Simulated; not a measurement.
## What settings do to one calculation: an O vacancy in corundum Ga2O3, 29 atoms, charge 0

unnamed code (PAW, plane waves), atoms fixed. The base input:

```yaml
crystal:
  lattice:
    - [5.000231, 0.000000, 0.000000]
    - [-2.500116, 4.330327, 0.000000]
    - [0.000000, 0.000000, 13.448050]
  atoms:
    - { symbol: Ga, position: [0.670478, 0.337628, 0.189912] }
    - { symbol: Ga, position: [0.334780, 0.665221, 0.021646] }
    - { symbol: Ga, position: [0.334297, 0.671723, 0.311335] }
    - { symbol: Ga, position: [0.324431, 0.658914, 0.522202] }
    - { symbol: Ga, position: [0.995817, 0.997287, 0.356394] }
    - { symbol: Ga, position: [0.000774, 0.002550, 0.145267] }
    - { symbol: Ga, position: [0.990103, 0.989138, 0.646770] }
    - { symbol: Ga, position: [0.996946, 0.001522, 0.855647] }
    - { symbol: Ga, position: [0.666612, 0.334768, 0.690921] }
    - { symbol: Ga, position: [0.655895, 0.326365, 0.477965] }
    - { symbol: Ga, position: [0.670518, 0.334738, 0.978126] }
    - { symbol: Ga, position: [0.331279, 0.671975, 0.811277] }
    - { symbol: O, position: [0.300145, 0.991362, 0.251113] }
    - { symbol: O, position: [0.662679, 0.025749, 0.082399] }
    - { symbol: O, position: [0.995205, 0.306897, 0.251666] }
    - { symbol: O, position: [0.695368, 0.696977, 0.249651] }
    - { symbol: O, position: [0.356210, 0.331421, 0.082356] }
    - { symbol: O, position: [0.361914, 0.026052, 0.582829] }
    - { symbol: O, position: [0.033756, 0.663644, 0.415709] }
    - { symbol: O, position: [0.037360, 0.370303, 0.916060] }
    - { symbol: O, position: [0.999609, 0.695632, 0.751643] }
    - { symbol: O, position: [0.967320, 0.634829, 0.083443] }
    - { symbol: O, position: [0.960869, 0.328659, 0.583199] }
    - { symbol: O, position: [0.655364, 0.636813, 0.583955] }
    - { symbol: O, position: [0.639362, 0.970290, 0.416159] }
    - { symbol: O, position: [0.633762, 0.667576, 0.916316] }
    - { symbol: O, position: [0.703775, 0.996838, 0.751489] }
    - { symbol: O, position: [0.305934, 0.297024, 0.751113] }
    - { symbol: O, position: [0.329872, 0.972359, 0.914678] }
  symmetry: { detect: false }
kpoints:
  mp_grid: { grid: [1, 1, 1], shift: [0.25, 0.25, 0.25] }
hamiltonian:
  xc: pbesol
scf:
  occupations: { method: fermi_dirac, width: 0.01 }
output:
  forces: true
  eigenvalues: true
  stress: true
  populations: true
  eigenstates: { kpoints: [[0.25, 0.25, 0.25]], e_range: [-6.0, 6.0], localisation: true }
```

Command:

```sh
dft run in.yaml --threads 2 --pin off --max-ram 20900MiB --runs-dir r --events-out ev --progress --plain
```

It converged in 9 iterations and 8.3 s of wall time on 2 threads of an EPYC 7R13 processor, on a host shared with other runs; peak host memory 0.82 GiB; largest force component 1.36 eV/Å, pressure 0.93 GPa. The cutoff was the default, 420 eV. The base isn't a converged reference: it has few k points, and its atoms are unrelaxed. Each run below changes the keys shown and caps the iterations.

```
run                                                                                   changed     ending  iterations  free energy less the base (meV per atom)  rms change of forces (eV/Å)  change of pressure (GPa)  wall time (s, shared host)
  1                                                              ecutrho_ratio 6, max_iter 90  converged           9                                       0.0                        0.000                      0.00                     4.8 CPU
  2                                                               accuracy high, max_iter 100  converged          12                                       0.0                        0.000                      0.00                     4.5 CPU
  3                                                    mixing algorithm anderson, max_iter 60  converged           9                                       0.0                        0.000                      0.00                     4.6 CPU
  4                               accuracy low (cutoff and grids as in the base), max_iter 80  converged           9                                       0.0                        0.000                      0.00                     3.3 CPU
  5                                               dispersion d4, ecutwfc 550 eV, max_iter 100  converged           9                                other zero                        0.007                     -2.92                     5.2 CPU
  6  xc_grid 3 (2 is the default), occupations methfessel_paxton, max_iter 70, total_charge 2  converged          16                                other zero                        1.828                      2.43                     5.1 CPU
  7                                          dispersion rvv10, occupations fixed, max_iter 60    refused           –                                         –                            –                         –                           –
  8                                            n_extra_bands 1, max_iter 100, total_charge -2  converged          13                                other zero                        0.745                      6.21                       5 CPU
```

«Other zero»: another functional, charge or dispersion term moves the zero of energy, so the difference says nothing of accuracy.

Q: Which changes leave the result alone, and which of the same physical model moves the forces most?

A: The forces move by under 0.002 eV/Å in runs 1, 2, 3, 4. Among the runs with the same functional, charge and dispersion term, none moves them by over 0.01 eV/Å.

Q: Why did some runs give no result?

A: - run 7: inconsistent input (hamiltonian.dispersion, hamiltonian.xc): `dispersion: rvv10` has no transferable b for PBE exchange — Sabatini et al. (2013) fitted b=6.3 to rPW86, and the PBE refits of Peng & Perdew (2017) are task-dependent (b=6.6 S22 / b=10.0 layered). …
